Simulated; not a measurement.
Input:

AlPt3C:
```cif
data_CAlPt3
_chemical_formula_sum 'Al1 Pt3 C1'
_space_group_name_H-M_alt 'Pm-3m'
_space_group_IT_number 221
_space_group_name_Hall '-P 4 2 3'
_cell_length_a 4.17690
_cell_length_b 4.17690
_cell_length_c 4.17690
_cell_angle_alpha 90.000
_cell_angle_beta 90.000
_cell_angle_gamma 90.000
loop_
_atom_site_label
_atom_site_type_symbol
_atom_site_symmetry_multiplicity
_atom_site_Wyckoff_symbol
_atom_site_fract_x
_atom_site_fract_y
_atom_site_fract_z
_atom_site_occupancy
Al1 Al 1 a 0.00000 0.00000 0.00000 1
Pt1 Pt 3 c 0.00000 0.50000 0.50000 1
C1 C 1 b 0.50000 0.50000 0.50000 1
```

This is the PBE-relaxed structure.

Question: All from the unnamed program at the PBE level (PAW), unless another level is named. Estimate the electronic character.

Answer: metallic (no gap).

Question: And the formation energy from the elements (no fitted shifts)?

Answer: 0.20 eV/atom.

Question: And the density of states at the Fermi level?

Answer: 0.59 states/eV per atom (mean over ±0.08 eV).

Question: Next, the gap with spin–orbit coupling?

Answer: none (metallic).

The start of the workflow was typed in or built on a structure type; neither database checked (COD, Materials Project) lists it. Whether it is the stable phase at ambient conditions was not checked. The cell was relaxed with PBE under the symmetry of its start; whether a distortion lowers the energy is not shown. No spin polarisation was allowed. Its formation energy is positive at this level, so the cell may be metastable or incomplete. The references are the lowest solids computed at this level, not always the standard phases. Scalar-relativistic: spin–orbit coupling is off unless named, which matters more the heavier the elements.

Potentials: the earlier of the program's two PAW sets.
